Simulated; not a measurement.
A run. Input:

Input:
```yaml
crystal:
  lattice:
    - [3.8644000378, 0.0, 0.0]
    - [-1.9322000189, 3.3466686031, 0.0]
    - [0.0, 0.0, 9.4786013417]
  atoms:
    - { symbol: In, position: [0.0, 0.0, 0.4231804106] }
    - { symbol: In, position: [0.0, 0.0, 0.8284911072] }
    - { symbol: Se, position: [0.6666666667, 0.3333333333, 0.6165026026] }
    - { symbol: Se, position: [0.3333333333, 0.6666666667, 0.2776654539] }
    - { symbol: Se, position: [0.6666666667, 0.3333333333, 0.9791504257] }
kpoints:
  mp_grid: { grid: [12, 12, 5] }
basis: { xc_grid: 2 }
hamiltonian:
  xc: lda
  pseudopotentials: { paw: { folder: ./paw }, kind: paw }
scf:
  occupations: { method: gaussian, width: 0.05 }
relax:
  f_tol: 0.002
  max_steps: 60
  cell: { stress_tol: 0.008 }
output: { eigenvalues: true }
```

Output (shortened):

```
Pseudopotential: In, paw, valence charge 13
Pseudopotential: Se, paw, valence charge 16
Functional definition: SPW92
Crystal: 5 atoms, lattice volume = 122.585 Å³
Basis set: ecut = 420 eV, 2431 PW (Γ), exchange–correlation on 54×54×128 points (8 copies of the dense FFT grid, shifted against one another)
Bands: 45, of which v1, the nominal top of the filled ones, is band 37 counted from 1 (36 counted from 0)
Symmetry: 6 space group operations
Space group: P3m1 (ITA 156), of the structure as read, at distance tolerance 5.0e-5 Å
k-points: 81 of 720 (time reversal used)
SCF 1 converged in 10 iterations: F = -27066.042972 eV  dr2 = 1.35e-8
relax step   1: F+E_penalty+E_count = -27066.04297160 eV  Δ(F+E_penalty+E_count) = +0.000e0 eV  max|allowed force component| = 9.229e-2 eV/Å  Δτ_max = 0.0000 Å  P = -0.116 GPa  Ω = 122.585 Å³  (10 SCF iters, dr2 threshold 1.00e-7 eV, accepted)
Crystal: 5 atoms, lattice volume = 118.152 Å³
Basis set: ecut = 420 eV, 2275 PW (Γ), exchange–correlation on 54×54×128 points (8 copies of the dense FFT grid, shifted against one another)
SCF 2 converged in 7 iterations: F = -27066.049748 eV  dr2 = 2.09e-7
relax step   2: F+E_penalty+E_count = -27066.04974762 eV  Δ(F+E_penalty+E_count) = -6.776e-3 eV  max|allowed force component| = 1.569e-1 eV/Å  Δτ_max = 0.1470 Å  P = +0.190 GPa  Ω = 118.152 Å³  energy of the carried Pulay correction = +5.593e-4 eV  (7 SCF …
Crystal: 5 atoms, lattice volume = 118.894 Å³
Basis set: ecut = 420 eV, 2311 PW (Γ), exchange–correlation on 54×54×128 points (8 copies of the dense FFT grid, shifted against one another)
SCF 3 converged in 6 iterations: F = -27066.062793 eV  dr2 = 3.93e-8
relax step   3: F+E_penalty+E_count = -27066.06279306 eV  Δ(F+E_penalty+E_count) = -1.305e-2 eV  max|allowed force component| = 3.937e-2 eV/Å  Δτ_max = 0.0239 Å  P = +0.002 GPa  Ω = 118.894 Å³  energy of the carried Pulay correction = +4.642e-4 eV  (6 SCF …
Crystal: 5 atoms, lattice volume = 118.085 Å³
Basis set: ecut = 420 eV, 2335 PW (Γ), exchange–correlation on 54×54×128 points (8 copies of the dense FFT grid, shifted against one another)
SCF 4 converged in 6 iterations: F = -27066.056140 eV  dr2 = 2.33e-7
relax step   4: F+E_penalty+E_count = -27066.05614022 eV  Δ(F+E_penalty+E_count) = +6.653e-3 eV  max|allowed force component| = 2.603e-1 eV/Å  Δτ_max = 0.0443 Å  P = +0.673 GPa  Ω = 118.085 Å³  energy of the carried Pulay correction = +5.679e-4 eV  (6 SCF …
Crystal: 5 atoms, lattice volume = 118.664 Å³
SCF 5 converged in 12 iterations: F = -27066.065715 eV  dr2 = 2.24e-13
relax step   5: F+E_penalty+E_count = -27066.06571538 eV  Δ(F+E_penalty+E_count) = -2.922e-3 eV  max|allowed force component| = 8.937e-3 eV/Å  Δτ_max = 0.0141 Å  P = +0.037 GPa  Ω = 118.664 Å³  energy of the carried Pulay correction = +4.937e-4 eV  (12 SCF iters, accepted)
Crystal: 5 atoms, lattice volume = 118.700 Å³
SCF 6 converged in 6 iterations: F = -27066.065826 eV  dr2 = 4.46e-9
relax step   6: F+E_penalty+E_count = -27066.06582607 eV  Δ(F+E_penalty+E_count) = -1.107e-4 eV  max|allowed force component| = 4.657e-3 eV/Å  Δτ_max = 0.0044 Å  P = -0.012 GPa  Ω = 118.700 Å³  energy of the carried Pulay correction = +4.890e-4 eV  (6 SCF …
Crystal: 5 atoms, lattice volume = 118.666 Å³
SCF 7 converged in 6 iterations: F = -27066.065835 eV  dr2 = 1.64e-10
relax step   7: F+E_penalty+E_count = -27066.06583517 eV  Δ(F+E_penalty+E_count) = -9.094e-6 eV  max|allowed force component| = 3.672e-4 eV/Å  Δτ_max = 0.0009 Å  P = -0.002 GPa  Ω = 118.666 Å³  energy of the carried Pulay correction = +4.934e-4 eV  (6 SCF …
Crystal: 5 atoms, lattice volume = 118.666 Å³
SCF 8 converged in 7 iterations: F = -27066.065366 eV  dr2 = 8.52e-13
relax step   8: F+E_penalty+E_count = -27066.06536598 eV  Δ(F+E_penalty+E_count) = +4.692e-4 eV  max|allowed force component| = 3.267e-4 eV/Å  Δτ_max = 0.0000 Å  P = -0.003 GPa  Ω = 118.666 Å³  stress off target by 4.97e-3 GPa  SCF on the basis re-selected at …
SCF converged after 7 iterations
Free energy (F): -27066.065366 eV
Harris-Foulkes:  -27066.065366 eV  (|F-HF|=1.46e-11)
Internal energy: -27066.064880 eV  (E = F + TS)
E sigma→0 (E₀):  -27066.065123 eV
Entropy (-TS):   -0.000486 eV (-0.097 meV/atom)
Fermi energy:    8.947045 eV
--- Per-component energies (eV) ---
  E_band       = -1176.385819
  E_kinetic    = 774.435305
  E_local      = -9797.855048  (includes V_loc(G=0)·N_el)
  E_nonlocal   = -388.962311
  E_hartree    = 4916.122303
  E_xc         = -538.326598
  E_vxc        = -452.951913  (∫ρ·V_xc dr)
  E_paw        = -14278.121792  (= ΣΔE_a)
  E_vpaw       = -1143.295476  (= ΣTr[D̂ρ^β])
  E_aug_tail   = -0.000962  (compensation charges beyond the density's cutoff)
  E_ewald      = -7760.576926
  E_core_change = 7.221149  (= ΣΔE_core)
  E_smearing   = -0.000486  (= −TS)
  E_closure    = 0.000000  (closes the sum)
  Σ components = -27066.065366   (vs F -27066.065366, Δ=0.00e0)
--- Forces (eV/Å), atoms counted from 1 ---
  atom   1  In     0.00000000     0.00000000     0.00023523
  atom   2  In     0.00000000     0.00000000     0.00019955
  atom   3  Se     0.00000000     0.00000000    -0.00032671
  atom   4  Se     0.00000000     0.00000000    -0.00005009
  atom   5  Se     0.00000000     0.00000000    -0.00005800
  max |Σ_I F_I| component: 1.87e-8 eV/Å
--- Stress (GPa, compression-positive) ---
       -0.002032       0.000000       0.000000
        0.000000      -0.002032       0.000000
        0.000000       0.000000      -0.004967
  P = ⅓ Tr σ = -0.0030 GPa (-0.030 kbar)
--- Band table (eV; the first three rows and the last of 81) ---
  k-point 0: bands = ["-38.5114", "-38.5031", "-38.5031", "-38.4894", "-38.4894", "-38.4742", "-38.4742", "-38.4741", "-38.4741", "-38.4687", "-38.3851", "-38.3838", "-38.3838", "-38.3736", "-38.3736", "-5.5394", "-5.5394", "-5.5221", "-5.4615", "-5.4615", …
  k-point 1: bands = ["-38.5114", "-38.5031", "-38.5031", "-38.4894", "-38.4894", "-38.4742", "-38.4742", "-38.4741", "-38.4741", "-38.4687", "-38.3851", "-38.3838", "-38.3838", "-38.3736", "-38.3736", "-5.5394", "-5.5394", "-5.5223", "-5.4614", "-5.4614", …
  k-point 2: bands = ["-38.5114", "-38.5031", "-38.5031", "-38.4894", "-38.4894", "-38.4742", "-38.4742", "-38.4741", "-38.4741", "-38.4687", "-38.3851", "-38.3838", "-38.3838", "-38.3736", "-38.3736", "-5.5394", "-5.5394", "-5.5225", "-5.4613", "-5.4613", …
  k-point 80: bands = ["-38.5112", "-38.5032", "-38.5032", "-38.4891", "-38.4891", "-38.4742", "-38.4742", "-38.4739", "-38.4739", "-38.4684", "-38.3848", "-38.3839", "-38.3839", "-38.3733", "-38.3733", "-5.8513", "-5.7286", "-5.6244", "-5.5358", "-5.4482", …
--- Relaxed structure (7 steps of the walk, 6 accepted, 1 SCFs on fresh bases) ---
  F+E_penalty+E_count = -27066.06536598 eV   max|allowed force component| = 3.267e-4 eV/Å   (the final SCF, on the basis selected at the relaxed cell)
  cell:  # Å, volume = 118.6656 Å³
    - [3.884770118150476, 0.0, -1.8246262408518456e-17]
    - [-1.942385059075238, 3.364309610180987, 4.561565602129614e-18]
    - [-4.475443682206845e-17, -1.2919493073325655e-17, 9.079532258545443]
  atoms:
    - { symbol: In, position: [-2.6162263383026888e-17, -1.5510832382242726e-17, 0.41642695477493996] }
    - { symbol: In, position: [-2.0984468894099607e-17, -1.4031462528263498e-17, 0.8358518505284558] }
    - { symbol: Se, position: [0.6666666666666666, 0.33333333333333326, 0.6153443092097846] }
    - { symbol: Se, position: [0.33333333333333326, 0.6666666666666666, 0.26311988644805984] }
    - { symbol: Se, position: [0.6666666666666666, 0.33333333333333326, 0.9942469990387601] }
```

Cost: very roughly 10 core-minutes on shared cores.

The start of the workflow was typed in or built on a structure type; neither database checked (COD, Materials Project) lists it. COD files the formula under space group No. 160, 166, 169, 170. Its standing as an ambient phase is unchecked. The LDA relaxation kept the symmetry of its start; its stability against distortions is not shown here. A crystal of weakly bound layers computed without a dispersion correction: the cell and the soft elastic constants depend strongly on that. Spin–orbit coupling is left out wherever it is not named.

Potentials: the earlier of the program's two PAW sets. The files were generated under PBE; for other functionals the program regenerates the frozen cores, and for LDA and PBEsol the local potential too.

The program is a plane-wave DFT code.
